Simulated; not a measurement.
ScAg (CsCl type, Pm-3m) is relaxed with PBE (plane waves, PAW). What lattice parameters of the conventional cell result?

a = 3.437 Å.

A made-up cell: these elements were put on the sites of a structure type; the Crystallography Open Database files this formula in space group No. 221, but the cells were not matched. Whether it is the stable phase at ambient conditions was not checked. Symmetry was held in the PBE relaxation; its stability against distortions is not shown here. No spin polarisation was allowed.

Potentials: the earlier of the program's two PAW sets.
